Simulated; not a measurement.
Geometry optimisation: input, command and trajectory.

```yaml
crystal:
  lattice:
    - [3.4585009683, -7.5553655523, 0.0]
    - [3.4585009683, 7.5553655523, 0.0]
    - [0.0, 0.0, 6.3209498337]
  atoms:
    - { symbol: Rb, position: [0.79235047, 0.20764953, 0.75] }
    - { symbol: Rb, position: [0.20764953, 0.79235047, 0.25] }
    - { symbol: Rb, position: [0.4187072623, 0.5812927377, 0.75] }
    - { symbol: Rb, position: [0.5812927377, 0.4187072623, 0.25] }
    - { symbol: As, position: [0.928450587, 0.7168750494, 0.75] }
    - { symbol: As, position: [0.071549413, 0.2831249506, 0.25] }
    - { symbol: As, position: [0.2831249506, 0.071549413, 0.75] }
    - { symbol: As, position: [0.7168750494, 0.928450587, 0.25] }
    - { symbol: Pd, position: [0.0, 0.0, 0.5] }
    - { symbol: Pd, position: [0.0, 0.0, 0.0] }
basis:
  ecutwfc: 420
kpoints:
  mp_grid: { grid: [6, 6, 6] }
hamiltonian:
  xc: pbe
scf:
  occupations: { method: gaussian, width: 0.02 }
output:
  forces: true
  stress: true
  eigenvalues: true
relax:
  adjacent_minimum: "off"
  f_tol: 0.01
  max_steps: 30
  cell: { stress_tol: 0.1, fix: [volume] }
```

```bash
dft run input.yaml --threads 2 --pin off --max-ram 5120MiB --backend cpu --events-out ev --progress --plain --runs-dir out
```

Theory: DFT PBE, scalar-relativistic, plane waves, PAW.

The volume is held at 1.03 times that of the relaxed cell.

Of 5 frames 4 are shown, positions in Å and forces in eV/Å; the SCF threshold varies from step to step. Steps run on the plane waves of an earlier cell, with a Pulay correction in the pressure. The basis is chosen afresh for the last frame, the zero of the energies, and at times for earlier ones too; energy and pressure step there, also at an unchanged geometry.

```xyz
10
Lattice="3.4585 -7.5554 0.0000 3.4585 7.5554 0.0000 0.0000 0.0000 6.3209" Properties=species:S:1:pos:R:3:forces:R:3 pbc="T T T" step=1 free_energy_over_end_meV_per_atom=1.58 pressure_GPa=-1.00
Rb    3.4585   -4.4176    4.7407    0.0000   -0.0305    0.0000
Rb    3.4585    4.4176    1.5802    0.0000    0.0305    0.0000
Rb    3.4585    1.2284    4.7407    0.0000   -0.0373    0.0000
Rb    3.4585   -1.2284    1.5802    0.0000    0.0373    0.0000
As    5.6904   -1.5985    4.7407    0.2877    0.1639    0.0000
As    1.2266    1.5985    1.5802   -0.2877   -0.1639    0.0000
As    1.2266   -1.5985    4.7407   -0.2877    0.1639    0.0000
As    5.6904    1.5985    1.5802    0.2877   -0.1639    0.0000
Pd    0.0000    0.0000    3.1605    0.0000    0.0000    0.0000
Pd    0.0000    0.0000    0.0000    0.0000    0.0000    0.0000
10
Lattice="3.4643 -7.5535 0.0000 3.4643 7.5535 0.0000 0.0000 0.0000 6.3119" Properties=species:S:1:pos:R:3:forces:R:3 pbc="T T T" step=2 free_energy_over_end_meV_per_atom=0.06 pressure_GPa=-0.48
Rb    3.4643   -4.4176    4.7339    0.0000   -0.0082    0.0000
Rb    3.4643    4.4176    1.5780    0.0000    0.0082    0.0000
Rb    3.4643    1.2178    4.7339    0.0000   -0.0252    0.0000
Rb    3.4643   -1.2178    1.5780    0.0000    0.0252    0.0000
As    5.7142   -1.5754    4.7339   -0.0282   -0.0092    0.0000
As    1.2145    1.5754    1.5780    0.0282    0.0092    0.0000
As    1.2145   -1.5754    4.7339    0.0282   -0.0092    0.0000
As    5.7142    1.5754    1.5780   -0.0282    0.0092    0.0000
Pd    0.0000    0.0000    3.1559    0.0000    0.0000    0.0000
Pd    0.0000    0.0000    0.0000    0.0000    0.0000    0.0000
10
Lattice="3.4657 -7.5515 0.0000 3.4657 7.5515 0.0000 0.0000 0.0000 6.3110" Properties=species:S:1:pos:R:3:forces:R:3 pbc="T T T" step=3 free_energy_over_end_meV_per_atom=0.01 pressure_GPa=-0.50
Rb    3.4657   -4.4192    4.7333    0.0000   -0.0038    0.0000
Rb    3.4657    4.4192    1.5778    0.0000    0.0038    0.0000
Rb    3.4657    1.2074    4.7333    0.0000   -0.0112    0.0000
Rb    3.4657   -1.2074    1.5778    0.0000    0.0112    0.0000
As    5.7159   -1.5766    4.7333   -0.0012   -0.0013    0.0000
As    1.2155    1.5766    1.5778    0.0012    0.0013    0.0000
As    1.2155   -1.5766    4.7333    0.0012   -0.0013    0.0000
As    5.7159    1.5766    1.5778   -0.0012    0.0013    0.0000
Pd    0.0000    0.0000    3.1555    0.0000    0.0000    0.0000
Pd    0.0000    0.0000    0.0000    0.0000    0.0000    0.0000
10
Lattice="3.4656 -7.5518 0.0000 3.4656 7.5518 0.0000 0.0000 0.0000 6.3110" Properties=species:S:1:pos:R:3:forces:R:3 pbc="T T T" step=5 free_energy_over_end_meV_per_atom=0.00 pressure_GPa=-0.49
Rb    3.4656   -4.4217    4.7332    0.0000    0.0002    0.0000
Rb    3.4656    4.4217    1.5777    0.0000   -0.0002    0.0000
Rb    3.4656    1.2002    4.7332    0.0000   -0.0021    0.0000
Rb    3.4656   -1.2002    1.5777    0.0000    0.0021    0.0000
As    5.7158   -1.5772    4.7332    0.0008   -0.0002    0.0000
As    1.2154    1.5772    1.5777   -0.0008    0.0002    0.0000
As    1.2154   -1.5772    4.7332   -0.0008   -0.0002    0.0000
As    5.7158    1.5772    1.5777    0.0008    0.0002    0.0000
Pd    0.0000    0.0000    3.1555    0.0000    0.0000    0.0000
Pd    0.0000    0.0000    0.0000    0.0000    0.0000    0.0000
```

It took 4.3 min on 2 threads of Arm Neoverse V1 (shared host), peak memory 1.3 GiB.